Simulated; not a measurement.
Consider the following.

AlAs:
```cif
data_AlAs
_chemical_formula_sum 'Al1 As1'
_space_group_name_H-M_alt 'P 1'
_space_group_IT_number 1
_cell_length_a 4.01384
_cell_length_b 4.01384
_cell_length_c 4.01384
_cell_angle_alpha 60.000
_cell_angle_beta 60.000
_cell_angle_gamma 60.000
loop_
_space_group_symop_operation_xyz
  'x, y, z'
loop_
_atom_site_label
_atom_site_type_symbol
_atom_site_fract_x
_atom_site_fract_y
_atom_site_fract_z
_atom_site_occupancy
Al1 Al 0.00000 0.00000 0.00000 1
As1 As 0.25000 0.25000 0.25000 1
```

This is the r²SCAN-relaxed structure.

All from r²SCAN in a plane-wave PAW code, unless another level is named. Give the hole effective mass, band 3 of 3 at the edge.

0.14 along [100], 0.11 along [110], 0.10 along [111] (mₑ).

And the band gap?

1.81 eV (indirect).

Next, the electron effective mass?

0.24, 0.24, 0.82 mₑ (principal values).

Give the hole effective mass, band 1 of 3 at the edge.

0.48 along [100], 4.8 along [110], 1.2 along [111] (mₑ).

Next, the HSE06 gap on the r²SCAN cell?

2.09 eV.

Space group F-43m (zinc blende). The r²SCAN relaxation kept the symmetry of its start. Spin–orbit coupling is left out wherever it is not named.

Potentials: the earlier of the program's two PAW sets. The files were generated under PBE; for other functionals the program regenerates the frozen cores, and for LDA and PBEsol the local potential too.
